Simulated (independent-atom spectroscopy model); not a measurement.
# ErGa: neutron scattering length density

Material: ErGa, density 8.594 g/cm³ (from a DFT-relaxed cell). Computed from tabulated neutron scattering lengths and cross sections; absorption goes as the wavelength, and magnetic scattering is left out. The compound holds a resonant absorber, so the scattering length and the 1/v rule are uncertain.

Wavelength 2.5 Å.

| Property | Result |
| --- | --- |
| Scattering length density | 3.29 × 10⁻⁶ Å⁻² |
| Critical q | 0.0129 Å⁻¹ |
| Absorption coefficient | 4.91 cm⁻¹ |
| Incoherent coefficient | 0.0275 cm⁻¹ |
| N × coherent cross section (no crystal structure) | 0.312 cm⁻¹ |
| 1/e length, absorption and incoherent | 2.02 mm |
| X-ray scattering length density at Cu Kα (rₑNΣf₁, Henke) | 54.3 × 10⁻⁶ Å⁻² |
